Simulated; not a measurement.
Problem. SnS in space group Cmcm (No. 63; Sn on 4c, S on 4c) is relaxed with LDA in a plane-wave PAW code. What lattice parameters of the conventional cell result?

Solution. a = 4.004 Å, b = 11.177 Å, c = 4.004 Å.

Problem. Give the free coordinates with the occupied sites.

Solution. In one choice of origin and axes:

| atom | site | symmetry | x | y | z |
|---|---|---|---|---|---|
| Sn | 4c | m2m | 0.0000 | 0.1226 | 0.2500 |
| S | 4c | m2m | 0.0000 | 0.3530 | 0.2500 |

Problem. Is it a metal or does it have a gap at this level?

Solution. No gap at this level.

The first step of the workflow began from a Materials Project structure, measured or hypothetical; the Crystallography Open Database files this formula in space group No. 63, but the cells were not matched. It is not the phase usual at ambient conditions (space group No. 62). The cell was relaxed with LDA under the symmetry of its start; its stability against distortions is not shown here. A crystal of weakly bound layers computed without a dispersion correction: the cell and the soft elastic constants depend strongly on that. Scalar-relativistic: spin–orbit coupling is off unless named, which matters more the heavier the elements.

Potentials: the later of the program's two PAW sets.
